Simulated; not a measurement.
PbS (NiAs type, space group No. 194), the unnamed program at the r²SCAN level (PAW), all energies at zero smearing, with the estimated change up to a 700 eV cutoff added, with one set of potentials and settings (totals compare only within such a set). Cell of 4 atoms (2 Pb, 2 S): -25655.741 eV.

| element | reference phase | E (eV/atom) |
|---|---|---|
| Pb | Fm-3m, 1 atoms in the cell | -11920.8594 |
| S | P2/c, 32 atoms in the cell | -905.8156 |

Formation energy per atom, worked out: (-25655.741 − 2×(-11920.8594) − 2×(-905.8156))/4 = -0.598 eV/atom (-58 kJ per mol of atoms), at 0 K, without zero-point energy or fitted corrections.

Space group P6_3/mmc (NiAs type). The start of the workflow was typed in or built on a structure type; neither database checked (COD, Materials Project) lists it. It is not the phase usual at ambient conditions (space group No. 225). Symmetry was held in the r²SCAN relaxation; whether a distortion lowers the energy is not shown. The references are the lowest solids computed at this level, not always the standard phases. Scalar-relativistic: spin–orbit coupling is off unless named, which matters more the heavier the elements.

Potentials: the later of the program's two PAW sets.
